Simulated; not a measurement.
## Data sheet: MgTe (DFT)

MgTe:
```xyz
4
Lattice="4.1790 0.0000 0.0000 -2.0895 3.6191 0.0000 0.0000 0.0000 6.8145" Properties=species:S:1:pos:R:3 pbc="T T T"
Mg     0.0000     0.0000     3.4072
Mg     0.0000     0.0000     0.0000
Te     0.0000     2.4128     1.7036
Te     2.0895     1.2064     5.1109
```

Space group P6_3/mmc (No. 194), NiAs type; conventional cell a = 4.179 Å, b = 4.179 Å, c = 6.814 Å, α = 90.00°, β = 90.00°, γ = 120.00°.

Method: PBEsol (plane waves, PAW). Geometry: relaxed at this level of theory. Other levels are named where they apply.

### Cell and energy

* **Volume per atom**: 25.77 Å³
* **Density**: 4.89 g/cm³
* **Formation energy from the elements (no fitted shifts)**: -0.84 eV/atom

### Electronic structure

- Band gap: 0.84 eV (indirect)
- Valence-band maximum: at Γ
- Conduction-band minimum: at K (2 equivalent valleys)
- Smallest direct gap on the standard path: 1.96 eV
- Electron effective mass: 0.23, 0.32, 0.32 mₑ (principal values)
- Electron effective mass with spin–orbit coupling: 0.23, 0.32, 0.32 mₑ (principal values)
- Hole effective mass: 0.10, 2.1, 2.1 mₑ (principal values)
- Hole effective mass with spin–orbit coupling: 0.12, 0.61, 0.61 mₑ (principal values)
- HSE06 gap on the PBEsol cell: 1.50 eV
- Gap with spin–orbit coupling: 0.59 eV

### Mechanics

Bulk modulus (Birch–Murnaghan fit): 49.9 GPa
Pressure derivative B′: 4.2
Elastic constants (relaxed ions, GPa): C11 = 81.7, C12 = 37.9, C13 = 28.5, C33 = 96.2, C44 = 20.7
Mechanical stability: stable (all eigenvalues of C positive)
Hill bulk and shear moduli: 49.9 and 23.3 GPa
Young's modulus: 60.4 GPa
Poisson's ratio: 0.30
Debye temperature from the elastic constants: 245 K

### Dielectric response

Electronic dielectric constant ε∞ (DFPT): 9.00 (xx = yy), 9.19 (zz)
Born charges (a third of the trace): Mg +2.58, Te -2.58 e

### Charges

- Bader charges: Mg +1.58, Te -1.58 e

The first step of the workflow began from a Materials Project structure, measured or hypothetical; the Crystallography Open Database copy checked does not list it. COD files the formula under space group No. 186. Its standing as an ambient phase is unchecked. The PBEsol relaxation kept the symmetry of its start; whether a distortion lowers the energy is not shown. The references are the lowest solids computed at this level, not always the standard phases. Spin–orbit coupling is left out wherever it is not named.

Potentials: the later of the program's two PAW sets.
